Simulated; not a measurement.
# Notes on a calculation: RaSe (CsCl-type structure)

Level of theory: DFT, PBE, scalar-relativistic, no spin polarisation; plane waves to 600 eV with PAW datasets, Γ-centred 8×8×8 mesh, 0.05 eV Gaussian smearing. The datasets are the program's generated set soft_2.

This is a trial structure: the heavier alkaline earths' oxides and chalcogenides take the rock-salt structure.

The start:

```xyz
2
Lattice="4.2532 0.0000 0.0000 0.0000 4.2532 0.0000 0.0000 0.0000 4.2532" Properties=species:S:1:pos:R:3 pbc="T T T"
Ra    0.0000    0.0000    0.0000
Se    2.1266    2.1266    2.1266
```

The first steps of the search for zero pressure:

| run | level | k-mesh | kind | V (Å³/atom) | P (GPa) | gap on the mesh (eV) |
| --- | --- | --- | --- | --- | --- | --- |
| 1 | PBE | 8×8×8 | fixed cell | 38.47 | -3.2 | 1.64 |

(1) At which volume does PBE reach zero pressure?

Answer:

(1) 34.29 Å³/atom, about 10.9 % under the start.

The steps that followed:

| run | level | k-mesh | kind | V (Å³/atom) | P (GPa) | E − E(final) (meV/atom) | gap on the mesh (eV) |
| --- | --- | --- | --- | --- | --- | --- | --- |
| 2 | PBE | 8×8×8 | fixed cell | 37.64 | -2.7 | 31.2 | 1.75 |
| 3 | PBE | 8×8×8 | fixed cell | 35.76 | -1.4 | 6.5 | 1.75 |
| 4 | PBE | 8×8×8 | fixed cell | 34.29 | 0.0 | 0.0 | 1.71 |

Cell and atoms are those of this level's equilibrium.

The final structure (symmetry read at 0.01 Å). The structure is cubic, space group Pm-3m (No. 221). Conventional cell: a = 4.093 Å, b = 4.093 Å, c = 4.093 Å, α = 90.00°, β = 90.00°, γ = 90.00°. Ra (site symmetry m-3m) has 8 Se at 3.54 Å as nearest neighbours. Se (site symmetry m-3m) has 8 Ra at 3.54 Å as nearest neighbours. (Neighbours are counted to 15 % beyond the shortest distance.)

At the final geometry the gap, band path included, is 1.71 eV. The equation of state gives B0 = 36 GPa and B0′ = 4.4. The elastic tensor is positive definite (smallest eigenvalue 9.4 GPa). Against the elements' standard states, run alike and uncorrected, the formation energy is -1.76 eV/atom. The runs in the table took roughly 0.7 core-minutes.

**What lies behind the numbers.**

Formal charges Ra²⁺, Se²⁻ balance and leave closed shells on every ion, so a band insulator is expected, and the gap is 1.71 eV.

Shannon's ionic radii give a check on the bond lengths: Ra²⁺ with 8 neighbours 1.48 Å + Se²⁻ 1.98 Å (six-fold value) = 3.46 Å against a computed mean of 3.54 Å. Sums and bonds agree within 3 %, so ion sizes set the bond lengths.

Bader charges against formal ones: Ra +1.39 (+2), Se −1.39 (−2). The cations give up 69 % of the formal charge; Bader charges stay under formal ones because the anions' density reaches into the cations' basins.

Kohn–Sham gaps of semilocal functionals lie under measured ones, often by a third or more. For elements this heavy, spin–orbit coupling would shift levels and gaps; it isn't included here.
